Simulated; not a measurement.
NbP4Si2 as a free-standing sheet: computed properties

NbP$_{4}$Si$_{2}$:
```
CELL_PARAMETERS angstrom
      3.52184     0.00000     0.00000
     -1.76092     3.05000     0.00000
      0.00000     0.00000    45.00000
ATOMIC_POSITIONS crystal
  P  0.33333 0.66667 0.39605
  Si 0.66667 0.33333 0.41772
  P  0.66667 0.33333 0.46701
  Nb 0.00000 0.00000 0.50000
  P  0.66667 0.33333 0.53299
  Si 0.66667 0.33333 0.58228
  P  0.33333 0.66667 0.60395
```
The run is spin-polarised; directions of the spins, atom by atom: 0 0 0 ↓ 0 0 0.
Free-standing layer in the xy plane with vacuum along z and no interaction between images.

Method: r²SCAN+D4 in a plane-wave PAW code. Lattice and atoms are relaxed at this level; other levels are named.

### Structure

```
Property                                     Value
-------------------------------------  -----------
In-plane lattice                       a = 3.522 Å
Distance between the outermost nuclei       9.36 Å
```

### Electronic structure

```
Quantity                Result
--------------------  --------
Electronic character  metallic
Work function          5.48 eV
```

### Magnetism

```
Quantity                  Result
--------------  ----------------
Magnetic order     ferromagnetic
Net moment      0.10 μB per atom
```

Space group P-6m2 (MA2Z4 (prismatic core, outer Z over the empty site)-type). The layer was typed in or built on a layer type; whether it exists free-standing was not checked. The r²SCAN+D4 relaxation kept the symmetry of its start; its stability against distortions is not shown here. The final state is ferromagnetic, the only order run, not a proven ground state. Its moment is weakly determined: 0.71 μB per cell here on a 24×24 k-mesh, but 0.20 μB per cell on a 12×12 mesh at nearly the same geometry. The cell computed holds one magnetic atom, so no antiferromagnetic order was within reach. Other orbital occupations within this spin state were not tried.

Potentials: the later of the program's two PAW sets.
